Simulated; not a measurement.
InSe at a changed volume — electric field gradients

The cell is a COD entry, relaxed with PBE at fixed cell and then changed (volume scaled by 0.96, ions relaxed).

Space group P6_3/mmc (No. 194); a = 3.9953, c = 16.7012 Å, γ = 120.00°.

| site | Wyckoff | site symmetry | x | y | z |
| --- | --- | --- | --- | --- | --- |
| In | 4f | 3m. | 0.3333 | 0.6667 | 0.1666 |
| Se | 4f | 3m. | 0.3333 | 0.6667 | 0.5887 |

One atom of each set is listed.

Method: Kohn–Sham DFT, PBE, plane waves and PAW, scalar-relativistic, 420 eV cutoff, Γ-centred 13×13×3 k-points, Fermi–Dirac smearing 0.05 eV.

Conventions: |V_zz| ≥ |V_yy| ≥ |V_xx|, η = (V_xx − V_yy)/V_zz, C_Q = eQV_zz/h.

¹¹⁵In: I = 9/2, Q = 772.0 mb. Nuclear quadrupole moments: year-2017 set (Pyykkö).

```csv
site,atoms,first shell,V_zz (10²¹ V/m²),η,C_Q (MHz)
In,4,3 Se at 2.65 Å; also 1 In at 2.78 Å,-11.18,0.00,-209
Se,4,3 In at 2.65 Å,-5.20,0.00,–
```

An axis of threefold or higher order runs through In and Se, so V_zz lies along it and η is zero.

Se has no stable isotope with a ground-state quadrupole moment in the table, so no C_Q is given.

Without spin–orbit coupling (the program notes it for In) the gradients can shift by some per cent, and by up to a factor of two, as the program warns. With a gap of 0.5 eV on this mesh, the gradients can still move by some per cent as the k-mesh gets denser.

The relaxation (4 steps) took 81 s of wall time (81 s of CPU time) and 0.9 GiB at its peak, on 1 thread of Intel Xeon 6975P-C (Granite Rapids) (x86_64; 16 cores open to the job, memory cap 3.0 GiB, no GPU), a shared host with a load of 0.6 a core.
